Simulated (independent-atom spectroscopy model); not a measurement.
## Mn₃Cu₃O₈: ion backscattering

Material: Mn₃Cu₃O₈, density 5.724 g/cm³ (from a DFT-relaxed cell). Calculated for a thin film: kinematic factor at the mean atomic weight, Rutherford cross section in the laboratory frame with L'Ecuyer screening, area = atoms × cross section. Energy loss, isotope splitting and nuclear resonances are left out, resolution is ideal, and atoms about as light as the ion give no peak.

Conditions: 2.3 MeV ⁴He ions, scattering angle 160°.

```csv
energy (keV),assignment,relative intensity,kinematic factor,cross section (b/sr)
853,O,18.2,0.3708,0.0590
1733,Mn,74.2,0.7534,0.642
1801,Cu,100.0,0.7830,0.866
```
